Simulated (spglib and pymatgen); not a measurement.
Space group Pm-3m (No. 221); a = b = c = 3.2474 Å, α = β = γ = 90.00°

| atom | site | symmetry | x | y | z |
|---|---|---|---|---|---|
| Hf | 1a | m-3m | 0.0000 | 0.0000 | 0.0000 |
| Tc | 1b | m-3m | 0.5000 | 0.5000 | 0.5000 |

Q: Decompose the zone-centre vibrations into irreducible representations and say which are IR or Raman active.

A: Point group m-3m, 2 atoms in the primitive cell, 6 modes. Γ = 2T1u. Acoustic: T1u. IR active: T1u. Raman active: none. Silent: none. (Labels as in phonopy's character tables, standard setting.)

Structure: Materials Project mp-11460, relaxed with DFT. By spglib and pymatgen, symprec 0.01 Å.
